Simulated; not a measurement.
**Settings compared: Mn$_{3}$TlGa**

input.yaml:

```yaml
crystal:
  lattice:
    - [0.0, 6.010045, 0.0]
    - [6.010045, 0.0, 0.0]
    - [3.005023, 3.005023, -4.506417]
  atoms:
    - { symbol: Tl, position: [0.75, 0.25, 0.5] }
    - { symbol: Tl, position: [0.25, 0.75, 0.5] }
    - { symbol: Mn, position: [0.7, 0.2, 0.0] }
    - { symbol: Mn, position: [0.2, 0.3, 0.0] }
    - { symbol: Mn, position: [0.3, 0.8, 0.0] }
    - { symbol: Mn, position: [0.8, 0.7, 0.0] }
    - { symbol: Ga, position: [0.0, 0.0, 0.0] }
    - { symbol: Ga, position: [0.5, 0.5, 0.0] }
    - { symbol: Mn, position: [0.25, 0.25, 0.5] }
    - { symbol: Mn, position: [0.75, 0.75, 0.5] }
  symmetry: { tolerance: 0.0003 }
kpoints:
  mp_grid: { grid: [4, 4, 4], shift: [0, 0, 0] }
magnetization:
  spin_polarized: false
scf:
  occupations: { method: tetrahedron }
hamiltonian:
  pseudopotentials: { kind: paw }
  xc: r2scan
basis:
  ecutwfc: 500
output:
  forces: true
  stress: true
  eigenvalues: true
  write_density: true
  write_potential: true
  elf: true
  volumetric_format: npy
```

The command:

```bash
dft run input.yaml --threads 1 --pin off --max-ram 2560MiB --backend cpu --events-out ev --progress --plain --runs-dir out
```

Origin of the cell: a known structure type with other elements, at an estimated volume, so it need not be a known compound.

Output of this run (shortened):

```
Warning: output.forces, output.stress, relax.cell or npt_langevin: where a Kohn–Sham band that disperses or a degenerate level is filled in part under the method tetrahedron, the forces or th […]
band count auto-derived: 87 (N_el = 142.0; filled up to band 71; 86 by the electrons, moments and atoms)
Pseudopotentials: kind: paw
Pseudopotential: Tl, paw, valence charge 13, recommended cutoff 500 eV (meta_gga), Tl.paw
Pseudopotential: Mn, paw, valence charge 15, recommended cutoff 500 eV (meta_gga), Mn.paw
Pseudopotential: Ga, paw, valence charge 13, recommended cutoff 500 eV (meta_gga), Ga.paw
Functional definition: r2SCAN
  exchange = r2scan_x(k0 = k0, k1 = k1, a1 = a1)
  correlation = r2scan_c
Crystal: 10 atoms, lattice volume = 162.775 Å³
Basis set: ecut = 500 eV, 4121 PW (Γ), exchange–correlation on 180×180×192 points (64 copies of the dense FFT grid, shifted against one another)
[… 13 lines left out …]
Initial density: superposition of atomic densities (neutral atoms: chi_scale 0, normalization atom), corrected by the library's trained network
Functional: x = r2scan, c = r2scan; τ floored in thin density (d = 2e-4 eV/Å³)
SCF iter   1: F=—  HF=-53903.965301 eV  Δρ=2.54e-2  dr2=1.01e0  dr2_τ=2.77e-1  defer=15
SCF iter   2: F=—  HF=-53905.141903 eV  Δρ=1.66e-1  dr2=6.12e1  dr2_τ=5.90e-1  defer=97  recentre
SCF iter   3: F=—  HF=-53904.275063 eV  Δρ=3.25e-2  dr2=2.08e0  dr2_τ=1.92e-2  defer=98
SCF iter   4: F=—  HF=-53904.240174 eV  Δρ=1.42e-2  dr2=2.09e-1  dr2_τ=3.88e-3  defer=96
SCF iter   5: F=—  HF=-53904.238642 eV  Δρ=9.51e-3  dr2=5.39e-2  dr2_τ=2.93e-3  defer=95
[… 8 lines left out …]
SCF iter  14: F=—  HF=-53904.274913 eV  Δρ=9.12e-5  dr2=1.67e-5  dr2_τ=1.66e-7  defer=95
SCF iter  15: F=—  HF=-53904.274922 eV  Δρ=2.25e-5  dr2=8.51e-7  dr2_τ=8.22e-9  defer=95
SCF iter  16: F=—  HF=-53904.274920 eV  Δρ=2.89e-5  dr2=1.67e-6  dr2_τ=1.70e-8  defer=95
SCF iter  17: F=—  HF=-53904.274924 eV  Δρ=2.44e-5  dr2=1.13e-6  dr2_τ=1.23e-8  defer=95
SCF iter  18: F=-53904.274922 eV  HF=-53904.274922 eV  Δρ=5.91e-6  dr2=2.71e-8  dr2_τ=1.63e-9
SCF 1 converged in 18 iterations: F = -53904.274922 eV  dr2 = 2.71e-8
SCF converged after 18 iterations
Stability not checked: this state was not tested for a lower state beside it, because cold or Methfessel-Paxton smearing, or corrected tetrahedra, fill the levels in a way that the test cannot read (fill_not_monotonic; […]
Free energy (F): -53904.274922 eV
Harris-Foulkes:  -53904.274922 eV  (|F-HF|=9.52e-9)
Internal energy: -53904.273434 eV  (E = F + TS)
E sigma→0 (E₀):  -53904.274922 eV
Entropy (-TS):   -0.001487 eV (-0.149 meV/atom)
Fermi energy:    13.357191 eV
--- Per-component energies (eV) ---
  E_band       = -1518.821035
  E_kinetic    = 2754.869164
  E_local      = -18040.239875  (includes V_loc(G=0)·N_el)
  E_nonlocal   = 2947.257742
  E_hartree    = 7710.716946
  E_xc         = -1217.783165
  E_vxc        = -1399.716371  (∫ρ·V_xc dr)
  E_paw        = -32252.872086  (= ΣΔE_a)
  E_vpaw       = -3299.522463  (= ΣTr[D̂ρ^β])
  E_aug_tail   = -0.000074  (compensation charges beyond the density's cutoff)
  E_vtau       = 97.111330  (kinetic-family band-sum trace: ∫τ·v_τ [+ j·A + Jᵃ·Aᵃ] dr)
  E_ewald      = -15805.297210
  E_core_change = -0.924876  (= ΣΔE_core)
  E_smearing   = -0.001487  (= −TS)
  Σ components = -53904.274922   (vs F -53904.274922, Δ=0.00e0)
--- Forces (eV/Å), atoms counted from 1 ---
[… 5 lines left out …]
  atom   6  Mn    -0.516921     0.516921     0.000000
  atom   7  Ga     0.000000     0.000000    -0.000000
  atom   8  Ga     0.000000     0.000000     0.000000
  atom   9  Mn    -0.000000     0.000000     0.000000
  atom  10  Mn     0.000000     0.000000    -0.000000
  max |Σ_I F_I| component: 1.11e-16 eV/Å
--- Stress (GPa, compression-positive) ---
        1.321113      -0.000000       0.000000
       -0.000000       1.321113       0.000000
        0.000000       0.000000      -4.759677
  P = ⅓ Tr σ = -0.7058 GPa (-7.058 kbar)
```

The same input was run again with these changes:

1. `hamiltonian.hubbard` default → { sites: [{ species: Mn, l: d, u_eff: 5.0 }], double_counting: amf }; `scf.lower_state_search` default → light
2. `kpoints.mp_grid.shift` [0, 0, 0] → [0.5, 0.5, 0.5]
3. `kpoints.mp_grid.grid` [4, 4, 4] → [5, 5, 5]
4. `total_charge` default → 6; `scf.max_iter` default → 80

```csv
run,end,SCF iterations,P (GPa),max force component (eV/Å),moment (μB),ΔE(σ→0) (meV/atom)
base,converged,18,-0.71,0.517,–,0
1,converged,25,14.03,0.234,–,–
2,converged,25,-0.73,0.537,–,1.02
3,converged,20,-0.76,0.544,–,-0.01
4,converged,44,–,0.398,–,–
```

Energies are compared only where functional, datasets, charge and starting cell are the same.

Not properties of the system: run 4 (a charge that the system can't hold).

Caveats of the base run: forces and stress under tetrahedra may miss the slope of the energy; no spin polarisation, so a magnetic state may lie lower; no spin-orbit coupling, though heavy elements are present; the k mesh is coarse if the cell is a metal.

Run 2: the k mesh keeps only part of the crystal's symmetry.
Run 4: charged cell with a uniform background, whose pressure depends on convention.

Time of the base run: 50 s on 1 thread of Arm Neoverse V2, with other jobs on the host, peak memory 1 GiB, from the program's own first density.
